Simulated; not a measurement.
SnO2 (rutile, P4_2/mnm) at seven volumes, DFT-PBEsol with PAW potentials, shape and atoms relaxed at each. One row is withheld.

| V (Å³/atom) | P (GPa) | gap on the k-mesh (eV) |
|---|---|---|
| 11.075 | 22.39 | 1.98 |
| 11.440 | 13.56 | 1.59 |
| 11.805 | 6.16 | 1.24 |
| 12.171 | 0.00 | 0.92 |
| 12.536 | ? | ? |
| 12.901 | -9.21 | 0.40 |
| 13.266 | -12.49 | 0.20 |

Fit the shown pressures and predict the withheld one.

P = (3/2)B₀(x^(7/2) − x^(5/2))[1 + (3/4)(B′ − 4)(x − 1)] with x = (V₀/V)^(2/3). Least squares on the six rows gives V₀ = 12.173 Å³/atom, B₀ = 184 GPa, B′ = 5.38. At V = 12.536, x = 0.9806 and P = -5.00 GPa. The run itself gave -5.09 GPa.

Do the same for the gap.

A parabola in y = ln(V/V₀) gives E_g = 0.92 + (-9.8)y + (16)y² eV; at y = 0.0294 that is 0.65 eV. The run gave 0.64 eV.

The PBEsol relaxation kept the symmetry of its start. Scalar-relativistic: spin–orbit coupling is off unless named, which matters more the heavier the elements.

Potentials: the earlier of the program's two PAW sets. The files were generated under PBE; for other functionals the program regenerates the frozen cores, and for LDA and PBEsol the local potential too.
